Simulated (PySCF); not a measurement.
Data sheet of C3H5ClOSi (SMILES Cl[Si@@H]1CC=CO1)

```
quantity                         value                       level  conditions
--------------------------  ----------  --------------------------  ----------
dipole moment                   2.03 D  CAM-B3LYP/def2-TZVP, PySCF         [1]
dipole moment                   1.87 D        PBE/def2-TZVP, PySCF         [1]
dipole moment                   1.98 D       PBE0/def2-TZVP, PySCF         [1]
highest occupied level        -8.13 eV  CAM-B3LYP/def2-TZVP, PySCF         [1]
highest occupied level        -5.62 eV        PBE/def2-TZVP, PySCF         [1]
highest occupied level        -6.79 eV       PBE0/def2-TZVP, PySCF         [1]
mean static polarisability  68.7 bohr³  CAM-B3LYP/def2-TZVP, PySCF         [1]
mean static polarisability  71.8 bohr³        PBE/def2-TZVP, PySCF         [1]
mean static polarisability  69.4 bohr³       PBE0/def2-TZVP, PySCF         [1]
orbital gap                    9.53 eV  CAM-B3LYP/def2-TZVP, PySCF         [1]
orbital gap                    4.90 eV        PBE/def2-TZVP, PySCF         [1]
orbital gap                    7.09 eV       PBE0/def2-TZVP, PySCF         [1]
```

[1] gas phase, geometry B3LYP-D3(BJ)/def2-SVP.

Read each number with its level of theory.
